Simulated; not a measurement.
The relaxed structure here is a generated cell of GePd2: the first start was made by placing the elements on the sites of a structure type, and the end was not matched to a known phase here, so it may be hypothetical.

The end point of a relaxation of GePd$_{2}$. Calculation: r2SCAN (plane waves to 500 eV, PAW, scalar-relativistic).

```cif
data_Ge2Pd4
_chemical_formula_sum 'Pd4 Ge2'
_space_group_name_H-M_alt 'P 1'
_space_group_IT_number 1
_cell_length_a 4.93177
_cell_length_b 4.93177
_cell_length_c 4.93177
_cell_angle_alpha 108.029
_cell_angle_beta 108.029
_cell_angle_gamma 112.396
loop_
_space_group_symop_operation_xyz
  'x, y, z'
loop_
_atom_site_label
_atom_site_type_symbol
_atom_site_fract_x
_atom_site_fract_y
_atom_site_fract_z
_atom_site_occupancy
Pd1 Pd 0.83097 0.66903 0.50000 1
Pd2 Pd 0.33097 0.83097 0.16195 1
Pd3 Pd 0.66903 0.16903 0.83805 1
Pd4 Pd 0.16903 0.33097 0.50000 1
Ge1 Ge 0.75000 0.75000 0.00000 1
Ge2 Ge 0.25000 0.25000 0.00000 1
```

Question: Find the space group and the Wyckoff positions (tolerance 0.01 Å).

Answer: Space group I4/mcm (No. 140); a = b = 5.7956 Å, c = 5.4874 Å, α = β = γ = 90.00°

```tsv
atom	site	symmetry	x	y	z
Pd	8h	m.2m	0.3310	0.1690	0.0000
Ge	4a	422	0.0000	0.0000	0.2500
```

Question: Give the shortest distances between elements (the closest pairs, up to four, under 3.6 Å).

Answer: Ge–Pd 2.55 Å; Ge–Ge 2.74 Å; Pd–Pd 2.77 Å.

```json
{
  "volume_per_atom": "15.36 Å³",
  "band_gap": "no gap (metallic)",
  "Density of states at the Fermi level": "about 0.23 states/eV/atom (0.05 eV Fermi–Dirac broadening, 12×12×12 k-mesh)"
}
```

No spin polarisation in the result.

The run could not lose the symmetry of its start: the end is stationary, and may be a saddle point rather than a minimum.
